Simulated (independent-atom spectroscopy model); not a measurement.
Model calculation of the refractive index n = 1 − δ + i β from Henke atomic scattering factors, independent atoms; the tables cover 30 eV to 30 keV.

The intended calculation: Li₄Ti₃Co₃Te₂O₁₆, density 4.529 g/cm³, photon energy 5414.7 eV.

Question: This was typed. What does the program do?

```yaml
formula: Li4Ti3Co3Te2O16
density: 4.529   # g/cm3
photon_energy: 5   # eV
```

Answer: It refuses the input: photon energy outside the tables. The typed 5 eV is below 30 eV. The sound input gives δ = 2.804e-05 and β = 2.976e-06.
